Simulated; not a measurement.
A geometry of NiO away from equilibrium: step 18 of the relaxation of a randomly generated symmetric cell of NiO (space group No. 63). Method: r2SCAN (plane waves to 500 eV, PAW, scalar-relativistic). Γ-centred k-mesh 9×9×4 on the run's cell (coarser than for final values), Fermi–Dirac smearing 0.05 eV.

```xyz
4
Lattice="1.5541 -3.2118 0.0000 1.5541 3.2118 0.0000 0.0000 0.0000 4.1918" Properties=species:S:1:pos:R:3:forces:R:3 pbc="T T T" free_energy=-12826.217 pressure_GPa=3.1
Ni     1.5541     0.9810     1.0480    0.0000    0.0238    0.0000
Ni     1.5541    -0.9810     3.1439    0.0000   -0.0238    0.0000
O      1.5541    -0.9782     1.0480    0.0000   -0.0202    0.0000
O      1.5541     0.9782     3.1439    0.0000    0.0202    0.0000
```

Positions in Å, forces in eV/Å, free energy of the cell in eV (comparable only within this code, potentials and settings). Largest force: 0.02 eV/Å, on Ni1, Ni2 (atoms numbered as listed); the geometry lies 0.01 eV/atom above the end of its relaxation.

Spin-polarised start, with parallel moments on Ni.

Spin state reached: ferromagnetic (net 1.00 μB/atom), from parallel starting moments; other spin orders were not run from this start. Real NiO is an antiferromagnetic insulator. No Hubbard U is applied.

The run could not lose the symmetry of its start: the end is stationary, and may be a saddle point rather than a minimum.

The end of the path is a generated cell of NiO: the first start was made by a random draw of sites in a space group, and the end was not matched to a known phase here, so it may be hypothetical. Known forms of NiO include space group No. 225.
